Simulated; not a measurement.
Co:
```yaml
crystal:
  lattice:
    - [2.46838, 0.00000, 0.00000]
    - [-1.23419, 2.13768, 0.00000]
    - [0.00000, 0.00000, 4.01941]
  atoms:
    - { symbol: Co, position: [0.33333, 0.66667, 0.25000] }
    - { symbol: Co, position: [0.66667, 0.33333, 0.75000] }
```

Relaxed with DFT-r²SCAN with PAW potentials. Indices refer to the conventional cell of P6_3/mmc, a = 2.468 Å, b = 2.468 Å, c = 4.019 Å, α = 90.00°, β = 90.00°, γ = 120.00°.

Problem. Simulate the powder diffraction pattern (Mo Kα, λ = 0.71073 Å; lines above 1 %) up to 2θ = 45°.

Solution. Simulated powder pattern, Mo Kα, λ = 0.71073 Å (kinematic, ideal powder, no thermal factors, no anomalous dispersion; the 30 strongest lines at most, above 1 %, up to 2θ = 45°):

| 2θ (°) | d (Å) | I/Imax (%) | hkl |
|---|---|---|---|
| 19.14 | 2.138 | 24 | (1 0 -1 0) |
| 20.37 | 2.010 | 27 | (0002) |
| 21.71 | 1.887 | 100 | (1 0 -1 1) |
| 28.09 | 1.464 | 15 | (1 0 -1 2) |
| 33.47 | 1.234 | 16 | (1 1 -2 0) |
| 36.48 | 1.135 | 17 | (1 0 -1 3) |
| 38.84 | 1.069 | 2.3 | (2 0 -2 0) |
| 39.50 | 1.052 | 17 | (1 1 -2 2) |
| 40.25 | 1.033 | 12 | (2 0 -2 1) |
| 41.42 | 1.005 | 2.3 | (0004) |
| 44.24 | 0.944 | 2.7 | (2 0 -2 2) |

Symmetry was held in the r²SCAN relaxation, which started spin-polarised. Spin order of the final state: ferromagnetic, chosen from 5 collinear starts compared on coarse meshes (ties went to the first, and starts can fall back to one state), not a proven ground state. Textbook magnetic order: ferromagnetic. Other orbital occupations within this spin state were not tried. Axis ratios of metals converge slowly with the k-mesh, so a and c are less sure than the volume.

Potentials: the earlier of the program's two PAW sets. The files were generated under PBE; for other functionals the program regenerates the frozen cores, and for LDA and PBEsol the local potential too.
